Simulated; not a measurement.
A starting guess for InMo₂C:

```yaml
crystal:
  lattice:
    - [3.11390, 0.00000, 0.00000]
    - [-1.55695, 2.69672, 0.00000]
    - [0.00000, 0.00000, 13.95813]
  atoms:
    - { symbol: In, position: [0.33333, 0.66667, 0.75000] }
    - { symbol: In, position: [0.66667, 0.33333, 0.25000] }
    - { symbol: Mo, position: [0.33333, 0.66667, 0.08600] }
    - { symbol: Mo, position: [0.66667, 0.33333, 0.58600] }
    - { symbol: Mo, position: [0.66667, 0.33333, 0.91400] }
    - { symbol: Mo, position: [0.33333, 0.66667, 0.41400] }
    - { symbol: C, position: [0.00000, 0.00000, 0.00000] }
    - { symbol: C, position: [0.00000, 0.00000, 0.50000] }
```

Task: What pressure and largest force component does the unnamed program at the r²SCAN level (PAW) find here?

Result: -5.1 GPa and 1.49 eV/Å.

Task: Cell and atoms are relaxed under the start's symmetry. What changes?

Result: The volume grows by 0.1 % and the energy changes by -33 meV/atom; space group P6_3/mmc. Structure at the end of this first relaxation, on a coarse k-mesh:
```yaml
crystal:
  lattice:
    - [3.12554, 0.00000, 0.00000]
    - [-1.56277, 2.70680, 0.00000]
    - [0.00000, 0.00000, 13.87310]
  atoms:
    - { symbol: In, position: [0.33333, 0.66667, 0.75000] }
    - { symbol: In, position: [0.66667, 0.33333, 0.25000] }
    - { symbol: Mo, position: [0.33333, 0.66667, 0.07996] }
    - { symbol: Mo, position: [0.66667, 0.33333, 0.57996] }
    - { symbol: Mo, position: [0.66667, 0.33333, 0.92004] }
    - { symbol: Mo, position: [0.33333, 0.66667, 0.42004] }
    - { symbol: C, position: [0.00000, 0.00000, 0.00000] }
    - { symbol: C, position: [0.00000, 0.00000, 0.50000] }
```

The start of the workflow was typed in or built on a structure type; neither database checked (COD, Materials Project) lists it. Whether it is the stable phase at ambient conditions was not checked. The cell was relaxed with r²SCAN under the symmetry of its start; whether a distortion lowers the energy is not shown. The run is not spin-polarised.

Potentials: the earlier of the program's two PAW sets. The files were generated under PBE; for other functionals the program regenerates the frozen cores, and for LDA and PBEsol the local potential too.
